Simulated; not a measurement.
SrS (rock salt, Fm-3m) at seven volumes, plane-wave PAW HSE06, scaled uniformly. One row is withheld.

| V (Å³/atom) | P (GPa) | gap on the k-mesh (eV) |
|---|---|---|
| 25.009 | 5.94 | 3.24 |
| 25.834 | ? | ? |
| 26.658 | 1.67 | 3.40 |
| 27.482 | 0.00 | 3.46 |
| 28.307 | -1.43 | 3.52 |
| 29.131 | -2.65 | 3.57 |
| 29.956 | -3.69 | 3.61 |

Q: Fit the shown pressures and predict the withheld one.

A: P = (3/2)B₀(x^(7/2) − x^(5/2))[1 + (3/4)(B′ − 4)(x − 1)] with x = (V₀/V)^(2/3). Least squares on the six rows gives V₀ = 27.481 Å³/atom, B₀ = 51.5 GPa, B′ = 4.28. At V = 25.834, x = 1.0421 and P = 3.63 GPa. The run itself gave 3.64 GPa.

Q: Do the same for the gap.

A: A parabola in y = ln(V/V₀) gives E_g = 3.46 + (2.0)y + (-4)y² eV; at y = -0.0618 that is 3.32 eV. The run gave 3.33 eV.

The cell was relaxed with HSE06 under the symmetry of its start. Scalar-relativistic: spin–orbit coupling is off unless named, which matters more the heavier the elements.

Potentials: the later of the program's two PAW sets.
